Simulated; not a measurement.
Relaxed-ion elastic tensor of SiOs (CsCl type, Pm-3m) in GPa (Voigt order), LDA in a plane-wave PAW code; density 14.57 g/cm³, 12.44 Å³ per atom.

```
629  167  167  0.0  0.0  0.0
167  629  167  0.0  0.0  0.0
167  167  629  0.0  0.0  0.0
0.0  0.0  0.0  107  0.0  0.0
0.0  0.0  0.0  0.0  107  0.0
0.0  0.0  0.0  0.0  0.0  107
```

Is the crystal mechanically stable?

Yes: the smallest eigenvalue of C is 107 GPa.

Work out the Voigt, Reuss and Hill averages.

K_V = 321, K_R = 321, K_H = 321; G_V = 157, G_R = 137, G_H = 147 GPa.

Give Young's modulus, Poisson's ratio, Pugh's ratio and the universal anisotropy index.

E = 9KG/(3K + G) = 382 GPa; ν = 0.30; K/G = 2.19 (ductile by the Pugh limit of 1.75); A_U = 5G_V/G_R + K_V/K_R − 6 = 0.74.

Estimate the sound speeds and the Debye temperature.

v_l = √((K + 4G/3)/ρ) = 5950 m/s, v_t = √(G/ρ) = 3170 m/s, mean 3540 m/s; Θ = (h/k)(3n/4πV)^(1/3) v_m = 455 K.

Give the Zener ratio and Young's modulus along [100], [110] and [111].

A = 2C44/(C11 − C12) = 0.46; 1/E = S11 − 2(S11 − S12 − S44/2)Γ with Γ = 0, 1/4, 1/3 gives 559, 329, 290 GPa.

Solve the Christoffel equation for the three sound speeds along [100], [110], [111].

Eigenvalues of C_ijkl n_j n_l equal ρv². In km/s, slowest first: [100] 2.71, 2.71, 6.57; [110] 2.71, 3.98, 5.89; [111] 3.61, 3.61, 5.64.

The workflow started from a Materials Project entry (that database holds measured and hypothetical structures alike); the Crystallography Open Database copy checked does not list it. COD files the formula under space group No. 198, so this cell is another polymorph or a model. Its standing as an ambient phase is unchecked. Symmetry was held in the LDA relaxation; of distortions, only those at the zone centre were tested. No spin polarisation was allowed. As this level gives no gap, shear constants depend on the k-mesh and smearing (Fermi–Dirac, 0.1 eV here). Scalar-relativistic: spin–orbit coupling is off unless named, which matters more the heavier the elements.

Potentials: the earlier of the program's two PAW sets. The files were generated under PBE; for other functionals the program regenerates the frozen cores, and for LDA and PBEsol the local potential too.
